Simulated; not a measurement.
A run. Input:

Input:
```yaml
crystal:
  lattice:
    - [3.0307388896, 0.0, 0.0]
    - [-1.5153694448, 2.6246968706, 0.0]
    - [0.0, 0.0, 41.0]
  periodic: [true, true, false]
  atoms:
    - { symbol: N, position: [0.3333333333, 0.6666666667, 0.4115493] }
    - { symbol: Ge, position: [0.6666666667, 0.3333333333, 0.4241876] }
    - { symbol: N, position: [0.6666666667, 0.3333333333, 0.4686976] }
    - { symbol: Hf, position: [0.0, 0.0, 0.5] }
    - { symbol: N, position: [0.3333333333, 0.6666666667, 0.5313024] }
    - { symbol: Ge, position: [0.3333333333, 0.6666666667, 0.5758124] }
    - { symbol: N, position: [0.6666666667, 0.3333333333, 0.5884507] }
kpoints:
  mp_grid: { grid: [12, 12, 1] }
basis: { xc_grid: 2 }
hamiltonian:
  xc: pbe
  pseudopotentials: { kind: paw }
scf:
  occupations: { method: gaussian, width: 0.05 }
relax:
  f_tol: 0.02
  max_steps: 150
  cell: {}
output:
  eigenvalues: true
```

Output (shortened):

```
Pseudopotential: N, paw, valence charge 5
Pseudopotential: Ge, paw, valence charge 14
Pseudopotential: Hf, paw, valence charge 26
Functional definition: PBE
Crystal: 7 atoms, lattice volume = 326.146 Å³
Basis set: ecut = 420 eV, 6293 PW (Γ), exchange–correlation on 48×48×576 points (8 copies of the dense FFT grid, shifted against one another)
Bands: 45, of which v1, the nominal top of the filled ones, is band 37 counted from 1 (36 counted from 0)
Symmetry: 12 space group operations
Space group: P-3m1 (ITA 164), of the structure as read, at distance tolerance 6.9e-5 Å
k-points: 19 of 144
SCF 1 converged in 10 iterations: F = -25849.915635 eV  dr2 = 3.84e-10
relax step   1: F+E_penalty+E_count = -25849.91563527 eV  Δ(F+E_penalty+E_count) = +0.000e0 eV  max|allowed force component| = 2.029e0 eV/Å  Δτ_max = 0.0000 Å  P = +26.146 N/m  Ω = 326.146 Å³  fix = [c, alpha, beta]  reactions: c +0.000 N/m  (10 SCF iters, …
Crystal: 7 atoms, lattice volume = 352.281 Å³
Basis set: ecut = 420 eV, 6797 PW (Γ), exchange–correlation on 48×48×576 points (8 copies of the dense FFT grid, shifted against one another)
SCF 2 converged in 8 iterations: F = -25850.476606 eV  dr2 = 2.34e-7
relax step   2: F+E_penalty+E_count = -25850.47660587 eV  Δ(F+E_penalty+E_count) = -5.610e-1 eV  max|allowed force component| = 1.023e0 eV/Å  Δτ_max = 0.1656 Å  P = +6.181 N/m  Ω = 352.281 Å³  energy of the carried Pulay correction = -2.013e-2 eV  fix = [c, …
Crystal: 7 atoms, lattice volume = 352.707 Å³
SCF 3 converged in 9 iterations: F = -25850.626161 eV  dr2 = 1.55e-8
relax step   3: F+E_penalty+E_count = -25850.62616055 eV  Δ(F+E_penalty+E_count) = -1.496e-1 eV  max|allowed force component| = 4.145e-1 eV/Å  Δτ_max = 0.1129 Å  P = +2.723 N/m  Ω = 352.707 Å³  energy of the carried Pulay correction = -2.045e-2 eV  fix = [c, …
Crystal: 7 atoms, lattice volume = 354.539 Å³
Basis set: ecut = 420 eV, 6833 PW (Γ), exchange–correlation on 48×48×576 points (8 copies of the dense FFT grid, shifted against one another)
the search or the solves at the SCF's close seem to have found levels that the self-consistency loop had missed (the run counts 1) …
SCF 4 converged in 9 iterations: F = -25850.642223 eV  dr2 = 2.44e-8
relax step   4: F+E_penalty+E_count = -25850.64222310 eV  Δ(F+E_penalty+E_count) = -1.606e-2 eV  max|allowed force component| = 4.234e-1 eV/Å  Δτ_max = 0.0590 Å  P = -0.328 N/m  Ω = 354.539 Å³  energy of the carried Pulay correction = -2.180e-2 eV  fix = [c, …
Crystal: 7 atoms, lattice volume = 354.610 Å³
SCF 5 converged in 6 iterations: F = -25850.648398 eV  dr2 = 3.77e-7
relax step   5: F+E_penalty+E_count = -25850.64839811 eV  Δ(F+E_penalty+E_count) = -6.175e-3 eV  max|allowed force component| = 2.566e-2 eV/Å  Δτ_max = 0.0111 Å  P = +0.022 N/m  Ω = 354.610 Å³  energy of the carried Pulay correction = -2.185e-2 eV  fix = [c, …
Crystal: 7 atoms, lattice volume = 354.626 Å³
SCF 6 converged in 5 iterations: F = -25850.648423 eV  dr2 = 3.58e-8
relax step   6: F+E_penalty+E_count = -25850.64842271 eV  Δ(F+E_penalty+E_count) = -2.460e-5 eV  max|allowed force component| = 1.277e-3 eV/Å  Δτ_max = 0.0015 Å  P = +0.001 N/m  Ω = 354.626 Å³  energy of the carried Pulay correction = -2.187e-2 eV  fix = [c, …
Crystal: 7 atoms, lattice volume = 354.626 Å³
SCF 7 converged in 9 iterations: F = -25850.684987 eV  dr2 = 1.76e-11
relax step   7: F+E_penalty+E_count = -25850.68498706 eV  Δ(F+E_penalty+E_count) = -3.656e-2 eV  max|allowed force component| = 3.684e-3 eV/Å  Δτ_max = 0.0000 Å  P = +0.732 N/m  Ω = 354.626 Å³  fix = [c, alpha, beta]  reactions: c +0.000 N/m  stress off …
Crystal: 7 atoms, lattice volume = 355.696 Å³
Basis set: ecut = 420 eV, 6857 PW (Γ), exchange–correlation on 48×48×576 points (8 copies of the dense FFT grid, shifted against one another)
SCF 8 converged in 5 iterations: F = -25850.684732 eV  dr2 = 2.67e-7
relax step   8: F+E_penalty+E_count = -25850.68473244 eV  Δ(F+E_penalty+E_count) = +2.546e-4 eV  max|allowed force component| = 1.230e-2 eV/Å  Δτ_max = 0.0025 Å  P = -0.035 N/m  Ω = 355.696 Å³  energy of the carried Pulay correction = -8.174e-4 eV  fix = [c, …
Crystal: 7 atoms, lattice volume = 355.696 Å³
Mixer restart at iter 8: flushing history
SCF 9 converged in 9 iterations: F = -25850.685530 eV  dr2 = 1.06e-11
relax step   9: F+E_penalty+E_count = -25850.68552972 eV  Δ(F+E_penalty+E_count) = -7.973e-4 eV  max|allowed force component| = 1.306e-2 eV/Å  Δτ_max = 0.0000 Å  P = -0.032 N/m  Ω = 355.696 Å³  fix = [c, alpha, beta]  reactions: c  0.000 N/m  stress off …
SCF converged after 9 iterations
an eigenvalue changed by more than its tolerance at an iteration that met the thresholds in force, so the SCF went on 2 times, its first undamped step at …
Free energy (F): -25850.685530 eV
Harris-Foulkes:  -25850.685530 eV  (|F-HF|=2.62e-10)
Internal energy: -25850.685530 eV  (E = F + TS)
E sigma→0 (E₀):  -25850.685530 eV
Fermi energy:    -5.746986 eV
--- Per-component energies (eV) ---
  E_band       = -1610.522389
  E_kinetic    = 1166.901317
  E_local      = -439722.134376  (includes V_loc(G=0)·N_el)
  E_nonlocal   = -214.802667
  E_hartree    = 218576.857402
  E_xc         = -690.211533
  E_vxc        = -699.581917  (∫ρ·V_xc dr)
  E_paw        = -11485.429053  (= ΣΔE_a)
  E_vpaw       = 705.378915  (= ΣTr[D̂ρ^β])
  E_aug_tail   = 0.001076  (compensation charges beyond the density's cutoff)
  E_ewald      = 206518.132305
  E_smearing   =  0.000000  (= −TS)
  E_closure    =  0.000000  (closes the sum)
  Σ components = -25850.685530   (vs F -25850.685530, Δ=0.00e0)
--- Forces (eV/Å), atoms counted from 1 ---
  atom   1  N      0.00000000     0.00000000    -0.00393167
  atom   2  Ge     0.00000000     0.00000000    -0.00010717
  atom   3  N      0.00000000     0.00000000     0.01305723
  atom   4  Hf     0.00000000     0.00000000     0.00000000
  atom   5  N      0.00000000     0.00000000    -0.01305723
  atom   6  Ge     0.00000000     0.00000000     0.00010717
  atom   7  N      0.00000000     0.00000000     0.00393167
  max |Σ_I F_I| component: 1.85e-17 eV/Å
--- 2D stress c σ (N/m, compression-positive) ---
       -0.031849       0.000000       0.000000
        0.000000      -0.031849       0.000000
        0.000000       0.000000       0.000000
  P = ½ c Tr σ = -0.0318 N/m
--- Band table (eV; the first three rows and the last of 19) ---
  k-point 0: bands = ["-67.1660", "-36.0327", "-35.6216", "-35.6216", "-31.0105", "-31.0085", "-30.9687", "-30.9687", "-30.9687", "-30.9687", "-30.8538", "-30.8538", "-30.8538", "-30.8538", "-23.1378", "-23.0130", "-20.7539", "-19.3757", "-17.0465", …
  k-point 1: bands = ["-67.1628", "-36.0209", "-35.6800", "-35.6334", "-31.0097", "-31.0080", "-30.9684", "-30.9682", "-30.9639", "-30.9638", "-30.8560", "-30.8560", "-30.8541", "-30.8541", "-23.0339", "-22.9174", "-20.6496", "-19.3978", "-17.0434", …
  k-point 2: bands = ["-67.1542", "-35.9888", "-35.8358", "-35.6656", "-31.0111", "-31.0102", "-30.9640", "-30.9636", "-30.9507", "-30.9507", "-30.8619", "-30.8619", "-30.8546", "-30.8546", "-22.7300", "-22.6364", "-20.3726", "-19.4579", "-17.0354", …
  k-point 18: bands = ["-67.1129", "-36.1822", "-36.1822", "-35.8297", "-31.0086", "-31.0086", "-30.9342", "-30.9342", "-30.9172", "-30.9170", "-30.8702", "-30.8702", "-30.8698", "-30.8697", "-20.2475", "-20.2475", "-19.8356", "-19.8356", "-17.0368", …
  ° read free of the cell's end (the report's vacuum.weakly_bound_levels)
--- Relaxed structure (7 steps of the walk, 7 accepted, 2 SCFs on fresh bases) ---
  F+E_penalty+E_count = -25850.68552972 eV   max|allowed force component| = 1.306e-2 eV/Å   (the final SCF, on the basis selected at the relaxed cell)
  cell:  # Å, volume = 355.6957 Å³
    - [3.1650608285026514, 0.0, 0.0]
    - [-1.5825304142513257, 2.7410230820063184, 0.0]
    - [0.0, 0.0, 41.0]
  atoms:
    - { symbol: N, position: [0.33333333333333326, 0.6666666666666665, 0.4115507128859226] }
    - { symbol: Ge, position: [0.6666666666666665, 0.33333333333333326, 0.42560263781908875] }
    - { symbol: N, position: [0.6666666666666665, 0.33333333333333326, 0.471401952670429] }
    - { symbol: Hf, position: [0.0, 0.0, 0.49999999999999994] }
    - { symbol: N, position: [0.33333333333333326, 0.6666666666666665, 0.5285980473295709] }
    - { symbol: Ge, position: [0.33333333333333326, 0.6666666666666665, 0.5743973621809111] }
    - { symbol: N, position: [0.6666666666666665, 0.33333333333333326, 0.5884492871140773] }
```

Cost: very roughly 4 core-minutes on shared cores.

The layer was typed in or built on a layer type; whether it exists free-standing was not checked. The cell was relaxed with PBE under the symmetry of its start; whether a distortion lowers the energy is not shown. No spin polarisation was allowed. Spin–orbit coupling is left out wherever it is not named.

Potentials: the later of the program's two PAW sets.

The program is a plane-wave DFT code.
